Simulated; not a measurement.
A starting guess for ZrO$_{2}$:

```xyz
12
Lattice="5.2600 0.0000 0.0000 0.0000 5.0680 0.0000 0.0000 0.0000 5.0770" Properties=species:S:1:pos:R:3 pbc="T T T"
Zr     0.1578     1.3532     1.2692
Zr     5.1022     3.7148     3.8077
Zr     2.7878     3.7148     1.2692
Zr     2.4722     1.3532     3.8077
O      1.8989     0.3446     0.5382
O      3.3611     4.7234     3.0767
O      4.5289     4.7234     0.5382
O      0.7311     0.3446     3.0767
O      1.2045     2.7215     0.0000
O      4.0555     2.3465     2.5385
O      3.8345     2.3465     0.0000
O      1.4255     2.7215     2.5385
```

Question: What pressure and largest force component does PBEsol in a plane-wave PAW code find here?

Answer: -0.9 GPa and 0.17 eV/Å.

Question: Cell and atoms are relaxed under the start's symmetry. What changes?

Answer: The volume shrinks by 0.5 % and the energy changes by -1 meV/atom; space group Pca2_1. Structure at the end of this first relaxation, on a 5×5×5 k-mesh:
```xyz
12
Lattice="5.2568 0.0000 0.0000 0.0000 5.0504 0.0000 0.0000 0.0000 5.0708" Properties=species:S:1:pos:R:3 pbc="T T T"
Zr     0.1648     1.3496     1.2541
Zr     5.0920     3.7008     3.7895
Zr     2.7932     3.7008     1.2541
Zr     2.4636     1.3496     3.7895
O      1.9301     0.3537     0.5510
O      3.3268     4.6967     3.0864
O      4.5585     4.6967     0.5510
O      0.6984     0.3537     3.0864
O      1.2198     2.7180     0.0001
O      4.0370     2.3324     2.5355
O      3.8482     2.3324     0.0001
O      1.4086     2.7180     2.5355
```

The cell was relaxed with PBEsol under the symmetry of its start. The run is not spin-polarised.

Potentials: the later of the program's two PAW sets.
